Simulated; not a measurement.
Here is the system:

MnSi:
```
CELL_PARAMETERS angstrom
      4.46975     0.00000     0.00000
      0.00000     4.46975     0.00000
      0.00000     0.00000     4.46975
ATOMIC_POSITIONS crystal
  Mn 0.36297 0.13703 0.86297
  Mn 0.13703 0.86297 0.36297
  Mn 0.86297 0.36297 0.13703
  Mn 0.63703 0.63703 0.63703
  Si 0.65459 0.84541 0.15459
  Si 0.84541 0.15459 0.65459
  Si 0.15459 0.65459 0.84541
  Si 0.34541 0.34541 0.34541
```
The run is spin-polarised.

This is the PBEsol-relaxed structure.

All from DFT-PBEsol with PAW potentials, unless another level is named. Predict the magnetic order.

ferromagnetic.

Space group P2_13. Symmetry was held in the PBEsol relaxation. Magnetic state: ferromagnetic, chosen from 4 collinear starts compared on coarse meshes (ties went to the first, and starts can fall back to one state), not a proven ground state. Textbook magnetic order: helical.

Potentials: the later of the program's two PAW sets.
